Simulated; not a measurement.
**SrPt2, relaxation**

Launch command:

```bash
dft run input.yaml --threads 2 --pin off --max-ram 3584MiB --backend cpu --events-out ev --progress --plain --runs-dir out
```

The input file (plane waves):

```yaml
crystal:
  lattice:
    - [0.0, 3.928411, 3.928411]
    - [3.928411, 0.0, 3.928411]
    - [3.928411, 3.928411, 0.0]
  atoms:
    - { symbol: Sr, position: [0.0, 0.0, 0.0] }
    - { symbol: Sr, position: [0.25, 0.25, 0.25] }
    - { symbol: Pt, position: [0.625, 0.625, 0.625] }
    - { symbol: Pt, position: [0.125, 0.625, 0.625] }
    - { symbol: Pt, position: [0.625, 0.625, 0.125] }
    - { symbol: Pt, position: [0.625, 0.125, 0.625] }
  symmetry: { tolerance: 0.0003 }
kpoints:
  mp_grid: { grid: [8, 8, 8], shift: [0, 0, 0] }
magnetization:
  spin_polarized: false
scf:
  occupations: { method: fermi_dirac }
  lower_state_search: "off"
hamiltonian:
  pseudopotentials: { kind: paw }
  xc: r2scan
basis:
  ecutwfc: 500
  fft_grid_basis: typed
relax:
  max_steps: 40
  cell: { p_target: 0.0 }
output:
  forces: true
  stress: true
  eigenvalues: true
  bader: true
  populations: true
  elf: true
  write_potential: true
  volumetric_format: npy
  dos:
    e_range: [-12, 8]
    de: 0.05
    projected: { site_lists: { Pt: [Pt], Sr: [Sr] } }
checkpoint:
  read: saved_state
```

Origin of the cell: a known structure type with other elements, at an estimated volume, so it need not be a known compound.

The smearing width isn't typed, so it takes its default of 0.1 eV.

The saved state is a converged single point of the same cell.

Steps («new basis» is an SCF on plane waves selected anew at the same cell):

```tsv
step	ΔF (meV/atom)	max force component (eV/Å)	P (GPa)	volume (Å³)	SCF iterations	step was
1	0.0	0.000	-1.78	121.25	6	accepted
2	1.7	0.000	2.84	117.11	7	rejected
3	-1.7	0.000	-0.08	119.62	10	accepted
4	-1.7	0.000	0.00	119.55	5	accepted
5	-1.6	0.000	0.00	119.55	5	new basis
```

Before:

Space group Fd-3m (No. 227); the run's cell has a = 5.556 Å, b = 5.556 Å, c = 5.556 Å, α = 60.00°, β = 60.00°, γ = 60.00°. Shortest distances: Pt–Pt 2.78 Å, Pt–Sr 3.26 Å, Sr–Sr 3.40 Å.

After:

Space group Fd-3m (No. 227); the run's cell has a = 5.530 Å, b = 5.530 Å, c = 5.530 Å, α = 60.00°, β = 60.00°, γ = 60.00°. Shortest distances: Pt–Pt 2.76 Å, Pt–Sr 3.24 Å, Sr–Sr 3.39 Å.

```xyz
6
Lattice="0.0000 3.9100 3.9100 3.9100 0.0000 3.9100 3.9100 3.9100 0.0000" Properties=species:S:1:pos:R:3 pbc="T T T"
Sr    0.0000    0.0000    0.0000
Sr    1.9550    1.9550    1.9550
Pt    4.8875    4.8875    4.8875
Pt    4.8875    2.9325    2.9325
Pt    2.9325    2.9325    4.8875
Pt    2.9325    4.8875    2.9325
```

* Free energy lowered by: 1.6 meV/atom
* Volume change: -1.40 %
* Final pressure: 0.00 GPa
* Relaxation steps listed: 5
* Formation energy (elements under the same functional, gases as molecules, uncorrected): -0.946 eV/atom

Caveats: no moments, though an odd count or open d shells may carry them; no spin-orbit coupling, though heavy elements are present; the relaxation held the start's symmetry, so the end may be a saddle point.

Time: 68 s of wall time on 2 CPU thread(s) of a shared host, from a saved density.
